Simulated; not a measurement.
La4Te3N2 in space group Pnma (No. 62; Pearson symbol oP36), PBE (plane waves, PAW), all energies at zero smearing, with the estimated change up to a 700 eV cutoff added, with one set of potentials and settings (totals compare only within such a set). Cell of 36 atoms (16 La, 12 Te, 8 N): -186892.297 eV.

| element | reference phase | E (eV/atom) |
|---|---|---|
| La | P6_3/mmc, 4 atoms in the cell | -6250.0953 |
| Te | P3_221, 3 atoms in the cell | -6979.9590 |
| N | Pa-3, 8 atoms in the cell | -384.0325 |

Formation energy per atom, worked out: (-186892.297 − 16×(-6250.0953) − 12×(-6979.9590) − 8×(-384.0325))/36 = -1.639 eV/atom (-158 kJ per mol of atoms), at 0 K, without zero-point energy or fitted corrections.

The first step of the workflow began from a Materials Project structure, measured or hypothetical; the Crystallography Open Database copy checked does not list it. Whether it is the stable phase at ambient conditions was not checked. The cell was relaxed with PBE under the symmetry of its start; its stability against distortions is not shown here. The references are the lowest solids computed at this level, not always the standard phases (solids in place of the gases). Scalar-relativistic: spin–orbit coupling is off unless named, which matters more the heavier the elements.

Potentials: the later of the program's two PAW sets.
